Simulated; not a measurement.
CdS (rock salt, Fm-3m) is relaxed with the unnamed program at the r²SCAN level (PAW). What lattice parameters of the conventional cell result?

a = 5.453 Å.

Is it a metal or does it have a gap at this level?

A gap of 0.75 eV, indirect.

This is a known high-pressure phase of the composition, computed here at zero pressure and temperature. The r²SCAN relaxation kept the symmetry of its start; whether a distortion lowers the energy is not shown. Scalar-relativistic: spin–orbit coupling is off unless named, which matters more the heavier the elements.

Potentials: the later of the program's two PAW sets.
